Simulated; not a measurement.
```yaml
crystal:
  lattice:
    - [0.0, 3.5726207456, 3.5726207456]
    - [3.5726207456, 0.0, 3.5726207456]
    - [3.5726207456, 3.5726207456, 0.0]
  atoms:
    - { symbol: Ra, position: [0.5, 0.5, 0.5] }
    - { symbol: Se, position: [0.0, 0.0, 0.0] }
basis:
  ecutwfc: 600
  ecutrho_ratio: 5
kpoints:
  mp_grid: { grid: [6, 6, 6] }
hamiltonian:
  xc: pbe
scf:
  occupations: { method: gaussian, width: 0.05 }
output:
  forces: true
  stress: true
  eigenvalues: true
```

Question: What does this input ask for?

Answer: It asks for a single-point calculation of RaSe with PBE (scalar-relativistic), a cutoff of 600 eV (density cutoff 5 times that), a Γ-centred 6×6×6 mesh and Gaussian smearing of 0.05 eV, without spin polarisation. Forces, stress and eigenvalues are wanted.

Question: How large is the problem?

Answer: 36 valence electrons, 3071 plane waves at Γ, 48 symmetry operations and 16 irreducible k-points; it took 8 SCF iterations in all.

This is a trial structure made by placing the elements on a prototype's sites, so it needn't be the stable form.

The PBE single point behind this (2 atoms in its input) took 4.8 s of wall time on 4 threads (processor not recorded). The program was a development build.
